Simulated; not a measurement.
GaAsO$_{4}$:
```yaml
crystal:
  lattice:
    - [4.99850, 0.00000, 0.00000]
    - [-2.49925, 4.32883, 0.00000]
    - [0.00000, 0.00000, 11.44002]
  atoms:
    - { symbol: Ga, position: [0.45105, 0.00000, 0.33333] }
    - { symbol: Ga, position: [0.00000, 0.45105, 0.66667] }
    - { symbol: Ga, position: [0.54895, 0.54895, 0.00000] }
    - { symbol: As, position: [0.44912, 0.00000, 0.83333] }
    - { symbol: As, position: [0.00000, 0.44912, 0.16667] }
    - { symbol: As, position: [0.55088, 0.55088, 0.50000] }
    - { symbol: O, position: [0.29567, 0.39700, 0.12829] }
    - { symbol: O, position: [0.60300, 0.89867, 0.46162] }
    - { symbol: O, position: [0.10133, 0.70433, 0.79495] }
    - { symbol: O, position: [0.39700, 0.29567, 0.87171] }
    - { symbol: O, position: [0.89867, 0.60300, 0.53838] }
    - { symbol: O, position: [0.70433, 0.10133, 0.20505] }
    - { symbol: O, position: [0.39761, 0.31757, 0.38311] }
    - { symbol: O, position: [0.68243, 0.08004, 0.71644] }
    - { symbol: O, position: [0.91996, 0.60239, 0.04978] }
    - { symbol: O, position: [0.31757, 0.39761, 0.61689] }
    - { symbol: O, position: [0.08004, 0.68243, 0.28356] }
    - { symbol: O, position: [0.60239, 0.91996, 0.95022] }
```

Relaxed with r²SCAN. Special points in fractions of this cell's reciprocal vectors: Γ (0.000, 0.000, 0.000); M (0.500, 0.000, 0.000); K (0.333, 0.333, 0.000); A (0.000, 0.000, 0.500); L (0.500, 0.000, 0.500); H (0.333, 0.333, 0.500).

Question: List the band energies nearest the valence-band maximum at these points for the unnamed program at the r²SCAN level (PAW).

Answer: In eV from the valence-band maximum; about four levels below and three above (degenerate sets whole), none deeper than 8.9 eV; points with the same levels are listed once.

```csv
k,below,above
Γ,-0.44 -0.44 -0.44 -0.14 -0.07 -0.07,4.13 6.03 6.03
M,-0.18 -0.17 -0.02 0.00,6.14 6.38 6.97
K,-0.21 -0.21 -0.12 -0.12 -0.01,6.41 6.68 6.68
A,-0.18 -0.12 -0.12 -0.12,4.76 4.76 6.98
L,-0.27 -0.16 -0.03 -0.02,6.24 6.28 6.95
H,-0.22 -0.22 -0.10 -0.10 -0.10,6.42 6.42 7.08
```

Space group P3_121. The first step of the workflow began from a Materials Project structure, measured or hypothetical; the Crystallography Open Database files this formula in space group No. 152, but the cells were not matched. Whether it is the stable phase at ambient conditions was not checked. The cell was relaxed with r²SCAN under the symmetry of its start; its stability against distortions is not shown here. Spin–orbit coupling is left out wherever it is not named.

Potentials: the later of the program's two PAW sets.
